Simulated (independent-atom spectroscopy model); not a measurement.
## Angle-resolved photoemission from 5 nm CeO₂ on Al₂O₃

Calculated: angle-resolved photoelectron peak ratio of a uniform film on a substrate, with effective attenuation lengths from TPP-2M inelastic mean free paths (nominal band gaps) corrected for elastic scattering by the single-scattering albedo, Dirac-Hartree-Slater cross sections, magic-angle geometry in the dipole approximation. Angles are from the surface normal. Film CeO₂ (6.55 g/cm³) on Al₂O₃ (3.95 g/cm³), photon energy 5414.7 eV, peaks Ce 3p3/2 (film) and Al 1s (substrate).

Attenuation lengths: 5.11 nm for the film peak in the film, 4.71 nm for the substrate peak in the film and 6.94 nm in the substrate.

The ratio is R = R∞·[1 − exp(−d/(L_f cos θ))]/exp(−d/(L_s cos θ)), with L_f and L_s the first two lengths and R∞ = 0.7695 the ratio of the bulk signals, which holds the third.

```
emission angle (°)  film/substrate ratio
                 0                  1.39
                10                  1.42
                20                  1.54
                30                  1.77
                40                  2.22
                45                  2.59
                50                  3.14
                55                  4.01
```
